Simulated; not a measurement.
NbN (space group P-6m2)

```xyz
2
Lattice="2.9529 0.0000 0.0000 -1.4764 2.5573 0.0000 0.0000 0.0000 2.8764" Properties=species:S:1:pos:R:3 pbc="T T T"
Nb     1.4764     0.8524     1.4382
N      0.0000     1.7049     0.0000
```

This relaxed cell (volume V₀) is scaled evenly in all directions, its shape held. Symmetry pins the atoms to their sites.

The numbers are results of r2SCAN (plane waves to 500 eV, PAW, scalar-relativistic), not measurements. k mesh 18×18×16 (Γ-centred), Fermi-Dirac smearing 0.05 eV. The energy includes the smearing's −TS. Stress and pressure are positive under compression. With the shape held, the modulus is that of even scaling; a crystal free to change shape is softer. NbN is run without spin polarisation. NbN was relaxed with its symmetry unable to fall. The zero of ΔE is the relaxed starting cell. The last digit holds for this mesh only.

```json
[
 {"V (Å³/atom)": "10.209", "ΔE (meV/atom)": "45.1"},
 {"V (Å³/atom)": "10.317", "ΔE (meV/atom)": "30.8"},
 {"V (Å³/atom)": "10.426", "ΔE (meV/atom)": "19.3"},
 {"V (Å³/atom)": "10.535", "ΔE (meV/atom)": "10.7"},
 {"V (Å³/atom)": "10.643", "ΔE (meV/atom)": "4.7"},
 {"V (Å³/atom)": "10.752", "ΔE (meV/atom)": "1.2"},
 {"V (Å³/atom)": "10.860", "ΔE (meV/atom)": "0.0"},
 {"V (Å³/atom)": "10.969", "ΔE (meV/atom)": "1.1"},
 {"V (Å³/atom)": "11.078", "ΔE (meV/atom)": "4.3"},
 {"V (Å³/atom)": "11.186", "ΔE (meV/atom)": "9.6"},
 {"V (Å³/atom)": "11.295", "ΔE (meV/atom)": "16.8"},
 {"V (Å³/atom)": "11.403", "ΔE (meV/atom)": "withheld"},
 {"V (Å³/atom)": "11.512", "ΔE (meV/atom)": "36.5"}
]
```

### Question
Fit a third-order Birch-Murnaghan form (E₀, V₀, B₀, B₀′ free) to the given rows and predict ΔE at V = 11.403.

### Answer
Least squares on the 12 given rows: ΔE = E₀ + (9V₀B₀/16)·y²·[2 + (B₀′ − 4)y], y = (V₀/V)^(2/3) − 1, with V₀ = 10.861 Å³/atom, B₀ = 331.5 GPa (160.2 GPa = 1 eV/Å³; the term in eV is multiplied by 1000), B₀′ = 4.23, E₀ = 0.01 meV/atom; root-mean-square residual 0.03 meV/atom. At 11.403 the fit gives 25.7 meV/atom; the calculation gives 25.8 meV/atom, so the interpolation is off by -0.1 (-0.4 %). For the pressure the fit gives -14.6 GPa against the computed -14.6 GPa.

(Under strain, the slope of the energy per volume gives the stress and its curvature an elastic modulus.)
